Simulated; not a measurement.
The relaxed structure here is a generated cell of TiSi2: the first start was made by placing the elements on the sites of a structure type, and the end was not matched to a known phase here, so it may be hypothetical. Known forms of TiSi2 include space group No. 63, 70.

A relaxed structure of TiSi$_{2}$. Space group P4/mmm (No. 123). These are PBE (plane waves to 420 eV, PAW, scalar-relativistic) values and carry that method's errors.

Space group P4/mmm (No. 123); a = b = 2.766 Å, c = 5.988 Å, α = β = γ = 90.00°

| atom | site | symmetry | x | y | z |
|---|---|---|---|---|---|
| Ti | 1c | 4/mmm | 0.5000 | 0.5000 | 0.0000 |
| Si | 2g | 4mm | 0.0000 | 0.0000 | 0.3032 |

```yaml
volume_per_atom: 15.28 Å³
band_gap: no gap (metallic)
Density of states at the Fermi level: about 0.21 states/eV/atom (0.05 eV Fermi–Dirac broadening, 17×17×8 k-mesh)
shortest_distances: Si–Si 2.36 Å; Si–Ti 2.67 Å; Ti–Ti 2.77 Å
k-mesh: 17×17×8
```

No spin polarisation in the result.

It was reached from a disturbed copy of a P-3m1 (No. 164) cell, against which it lies -0.22 eV/atom.
